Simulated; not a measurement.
Relaxed structure of CH3CN on the (010) surface of P, one molecule per 55.4 Å² (the molecule's atoms stand last):

```
CELL_PARAMETERS angstrom
6.64505 0.00000 0.00000
0.00000 8.33372 0.00000
0.00000 0.00000 21.90315
ATOMIC_POSITIONS crystal
P 0.25000 0.46405 0.36524
P 0.25000 0.96405 0.36524
P 0.75000 0.46405 0.36524
P 0.75000 0.96405 0.36524
P 0.50000 0.28595 0.36524
P 0.50000 0.78595 0.36524
P 0.00000 0.28595 0.36524
P 0.00000 0.78595 0.36524
P 0.75000 0.03491 0.46352
P 0.74938 0.53655 0.46355
P 0.25006 0.03653 0.46285
P 0.25048 0.53628 0.46346
P 0.50054 0.21310 0.46365
P 0.49975 0.71448 0.46369
P 0.99953 0.21297 0.46341
P 0.00008 0.71291 0.46345
C 0.13219 0.94229 0.61583
C 0.34673 0.97536 0.61256
N 0.51843 0.00165 0.61006
H 0.04528 0.05423 0.61387
H 0.08620 0.86664 0.57711
H 0.09539 0.88002 0.65855
```

Level of theory: DFT PBE+D3(BJ), scalar-relativistic, plane waves, PAW. Plane waves to 420 eV, a k mesh through Γ of 3×3×1 on the computed 22-atom cell and Gaussian smearing (0.10 eV); no spin polarisation. The cell repeats along c with a dipole correction in the vacuum.

The slab and the molecular layer are also computed alone at these places.

**Question.** How does the adsorption energy per molecule split into interaction and deformation?

**Answer.** E_ads = -0.396 eV: interaction of the rigid parts -0.294 eV, deformation of the slab +0.006 eV, deformation of the molecule with its lateral interactions -0.107 eV.

**Question.** How much charge moves across the plane at z = 11.40 Å, midway between slab and molecule?

**Answer.** No net charge (under 0.01 e); half the integral of |Δρ| is 0.09 e.

Wall times, where recorded: PBE+D3(BJ) single point (3 runs, 6 to 22 atoms), 3.6 to 13 s each on 2 threads; PBE+D3(BJ) cell relaxation (4 atoms), 1.7 min on one thread; PBE+D3(BJ) relaxation (5 runs, 6 to 22 atoms), 20 s to 12 min each on 2 to 4 threads. They ran on various AMD EPYC and Intel Xeon processors. This isn't a like-for-like benchmark. The hosts were shared, and the program was a development build.
